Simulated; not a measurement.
MgSe (rock salt, space group No. 225) at seven volumes, HSE06 (plane waves, PAW), scaled uniformly. One row is withheld.

| V (Å³/atom) | P (GPa) |
|---|---|
| 18.571 | 7.57 |
| 19.184 | 4.65 |
| 19.796 | 2.14 |
| 20.408 | 0.00 |
| 21.020 | ? |
| 21.632 | -3.43 |
| 22.245 | -4.79 |

Question: Fit the shown pressures and predict the withheld one.

Answer: P = (3/2)B₀(x^(7/2) − x^(5/2))[1 + (3/4)(B′ − 4)(x − 1)] with x = (V₀/V)^(2/3). Least squares on the six rows gives V₀ = 20.407 Å³/atom, B₀ = 66.2 GPa, B′ = 4.08. At V = 21.020, x = 0.9805 and P = -1.84 GPa. The run itself gave -1.85 GPa.

Space group Fm-3m (rock salt). Symmetry was held in the HSE06 relaxation.

Potentials: the later of the program's two PAW sets.
